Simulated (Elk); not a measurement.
La3Tl with the speed of light scaled

```xyz
4
Lattice="5.0600 0.0000 0.0000 0.0000 5.0600 0.0000 0.0000 0.0000 5.0600" Properties=species:S:1:pos:R:3 pbc="T T T"
La    0.0000    2.5300    2.5300
La    2.5300    0.0000    2.5300
La    2.5300    2.5300    0.0000
Tl    0.0000    0.0000    0.0000
```

The cell is entry 1522573 of the Crystallography Open Database, unrelaxed.

All numbers are LDA results (with spin–orbit coupling) from Elk 11.2.3 (with local patches), with a Γ-centred 5×5×5 k mesh, Fermi–Dirac smearing of 0.054 eV, R·Kmax = 7.5, lmax = 8, sphere radii La 3.08, Tl 3.08 bohr, no spin polarisation. Methods: all-electron APW+lo with Dirac cores.

Elk adds spin–orbit coupling in a second variation, which leaves splittings of heavy p states low (gaps of thallium halides came out 0.2 eV above those of Dirac's equation). Elk's basis wasn't converged run by run.

The speed of light is multiplied by the factor in the first column at a fixed cell: 100 is the non-relativistic limit, and factors under 1 make relativity stronger than in nature. Core levels are depths below the Fermi level (valence top where gapped).

```json
{"c/c0": "1", "Tl 5s (eV)": "126.5", "Tl 4p splitting (eV)": "111.80", "sphere electrons − Z, Tl": "?"}
{"c/c0": "2", "Tl 5s (eV)": "104.3", "Tl 4p splitting (eV)": "22.55", "sphere electrons − Z, Tl": "-0.751"}
{"c/c0": "3", "Tl 5s (eV)": "101.0", "Tl 4p splitting (eV)": "9.67", "sphere electrons − Z, Tl": "-0.787"}
{"c/c0": "100", "Tl 5s (eV)": "98.6", "Tl 4p splitting (eV)": "0.01", "sphere electrons − Z, Tl": "-0.815"}
```

Question: Give the missing entry: row "1", column "sphere electrons − Z, Tl".

Answer: -0.545.

Question: One more run gave Tl 5s (eV) = 142.5, Tl 4p splitting (eV) = 176.26, sphere electrons − Z, Tl = -0.435. By which factor was the speed of light scaled?

Answer: 0.85. 

Question: How does the Tl 4p splitting scale with c?

Answer: From c/c0 = 1 to 3 it falls from 111.80 to 9.67 eV, a power of c^-2.23. First-order theory gives c^−2; the excess comes from higher orders in (Z/c)², which pull the p1/2 state in.

Run times: 5 timed runs behind this (inputs of 4 atoms) needed 2.8 to 3.7 min of wall time each (median 3.6 min), on one thread of Arm Neoverse N1. Launch command: `OMP_NUM_THREADS=1 elk`. The hosts were shared, so the times are rough.
